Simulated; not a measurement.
Input and command of a plane-wave DFT calculation:

```yaml
crystal:
  lattice:
    - [4.6931211574, 0.0, 0.0]
    - [0.0, 4.7888991402, 0.0]
    - [0.0, 0.0, 3.185818641]
  atoms:
    - { symbol: Hf, position: [0.0, 0.0, 0.0] }
    - { symbol: Hf, position: [0.5, 0.5, 0.5] }
    - { symbol: O, position: [0.195107573, 0.804892427, 0.5] }
    - { symbol: O, position: [0.304892427, 0.304892427, 0.0] }
    - { symbol: O, position: [0.695107573, 0.695107573, 0.0] }
    - { symbol: O, position: [0.804892427, 0.195107573, 0.5] }
basis:
  ecutwfc: 420
kpoints:
  mp_grid: { grid: [6, 6, 8] }
hamiltonian:
  xc: lda
scf:
  occupations: { method: gaussian, width: 0.05 }
output:
  forces: true
  stress: true
  eigenvalues: true
```

```bash
dft run input.yaml --threads 1 --pin off --max-ram 2560MiB --backend cpu --events-out ev --progress --plain --runs-dir out
```

Processor: Oxide Virtual Turin-like Processor (Zen 5), 1 thread, on a host shared with other jobs.

Problem. Estimate time, memory and problem size.

Solution. About 10 s on 1 thread of Oxide Virtual Turin-like Processor (Zen 5) (shared host), peak memory 0.51 GiB. It solves 46 bands at 80 k points (the mesh reduced by symmetry) with about 1405 plane waves, in 8 SCF iterations.
